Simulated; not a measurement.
Q: Monolayer W2CS2 (M2XT2 MXene (hcp sites)-type, P-3m1 in the vacuum cell, 5 atoms) is relaxed with the unnamed program at the PBE level (PAW). What in-plane lattice and thickness result?

A: a = 3.066 Å; 5.93 Å between the outermost nuclei.

Electronic character: metallic. Work function: 5.15 eV. Gap with spin–orbit coupling: none. Highest zone-centre frequency: 636 cm^-1. Dynamical stability at Γ: no clearly imaginary mode.

The layer was typed in or built on a layer type; whether it exists free-standing was not checked. The cell was relaxed with PBE under the symmetry of its start. The run is not spin-polarised. As this level gives no gap, phonon frequencies hold no LO–TO term and depend on the k-mesh and smearing (Fermi–Dirac, 0.1 eV here). Spin–orbit coupling is left out wherever it is not named.

Potentials: the later of the program's two PAW sets.
